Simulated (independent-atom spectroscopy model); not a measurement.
Model calculation of the angle-resolved photoelectron peak ratio of a uniform film on a substrate, with effective attenuation lengths from TPP-2M inelastic mean free paths (nominal band gaps) corrected for elastic scattering by the single-scattering albedo, Dirac-Hartree-Slater cross sections, magic-angle geometry in the dipole approximation. Angles are from the surface normal. Film Be (1.84 g/cm³) on GaN (6.15 g/cm³), photon energy 1486.7 eV, peaks Be 1s (film) and Ga 2p3/2 (substrate).

Attenuation lengths: 3.06 nm for the film peak in the film, 1.06 nm for the substrate peak in the film and 0.707 nm in the substrate.

**Question.** The model is R = R∞·[1 − exp(−d/(L_f cos θ))]/exp(−d/(L_s cos θ)), with L_f and L_s the lengths of the film and substrate peaks in the film, and R∞ = 0.1095 the ratio of the two bulk signals. How thick is the film?

| emission angle (°) | film/substrate ratio |
| --- | --- |
| 0 | 0.347 |
| 10 | 0.361 |
| 20 | 0.409 |
| 30 | 0.514 |
| 40 | 0.740 |
| 45 | 0.955 |
| 50 | 1.32 |
| 55 | 2.01 |

**Answer.** d = 2.0 nm. At normal emission 1 − exp(−d/L_f) = 0.479 and exp(−d/L_s) = 0.151, which gives R ≈ 0.347.
